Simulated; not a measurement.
ZnS (wurtzite, space group No. 186) at seven volumes, PBE in a plane-wave PAW code, shape and atoms relaxed at each. One row is withheld.

```json
[
 {"V (Å³/atom)": "18.368", "P (GPa)": "8.03", "gap on the k-mesh (eV)": "2.49"},
 {"V (Å³/atom)": "18.974", "P (GPa)": "?", "gap on the k-mesh (eV)": "?"},
 {"V (Å³/atom)": "19.579", "P (GPa)": "2.25", "gap on the k-mesh (eV)": "2.21"},
 {"V (Å³/atom)": "20.185", "P (GPa)": "0.00", "gap on the k-mesh (eV)": "2.08"},
 {"V (Å³/atom)": "20.790", "P (GPa)": "-1.92", "gap on the k-mesh (eV)": "1.95"},
 {"V (Å³/atom)": "21.396", "P (GPa)": "-3.54", "gap on the k-mesh (eV)": "1.83"},
 {"V (Å³/atom)": "22.001", "P (GPa)": "-4.92", "gap on the k-mesh (eV)": "1.71"}
]
```

**Question.** Fit the shown pressures and predict the withheld one.

**Answer.** P = (3/2)B₀(x^(7/2) − x^(5/2))[1 + (3/4)(B′ − 4)(x − 1)] with x = (V₀/V)^(2/3). Least squares on the six rows gives V₀ = 20.184 Å³/atom, B₀ = 69.1 GPa, B′ = 4.43. At V = 18.974, x = 1.0421 and P = 4.90 GPa. The run itself gave 4.90 GPa.

**Question.** Do the same for the gap.

**Answer.** A parabola in y = ln(V/V₀) gives E_g = 2.08 + (-4.3)y + (0)y² eV; at y = -0.0618 that is 2.35 eV. The run gave 2.35 eV.

Space group P6_3mc (wurtzite). Symmetry was held in the PBE relaxation.

Potentials: the later of the program's two PAW sets.
